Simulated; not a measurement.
# PaN2 in the CdI2-type structure

Level of theory: DFT, LDA, scalar-relativistic, collinear spin; plane waves to 420 eV with PAW datasets, 10×10×6 k-mesh, Gaussian smearing of 0.05 eV. The datasets are the program's generated set soft_2.

```cif
data_structure
_symmetry_space_group_name_H-M 'P-3m1'
_symmetry_Int_Tables_number 164
_cell_length_a 3.6158
_cell_length_b 3.6158
_cell_length_c 5.0929
_cell_angle_alpha 90.000
_cell_angle_beta 90.000
_cell_angle_gamma 120.000
_cell_volume 57.66
loop_
_atom_site_label
_atom_site_type_symbol
_atom_site_symmetry_multiplicity
_atom_site_Wyckoff_symbol
_atom_site_fract_x
_atom_site_fract_y
_atom_site_fract_z
_atom_site_occupancy
Pa1 Pa 1 a 0.00000 0.00000 0.00000 1
N1 N 2 d 0.33333 0.66667 0.15368 1
```

The cell came from substitution into a structure type; no database entry of this phase was matched, which doesn't show that none exists.

At this volume the pressure is -0.92 GPa; it isn't quite the equilibrium of this level of theory.

The run used a cell of 3 atoms; the mesh refers to it.

```json
{"Volume": "19.22 Å³/atom", "Magnetic state": "non-magnetic (the starting moments died out)", "Site spin moments": "none", "f electrons (orthogonalised atomic orbitals)": "Pa 1.76"}
```

Problem. What does LDA give for the band gap?

Solution. zero (metallic).

With 23 valence electrons in the calculation's cell and no magnetic order, the bands, two electrons each, can't all be full or empty: band theory demands a metal. (Only strong correlation, outside this picture, could make a Mott insulator of it.)

Spin–orbit coupling, which matters for such heavy elements, is left out. The starting moments died out; a magnetic state reached from other starts isn't excluded.

The run behind this (3 atoms in its input, 2 SCF iterations) took 20 s on 4 threads (processor not recorded). The program was a development build.
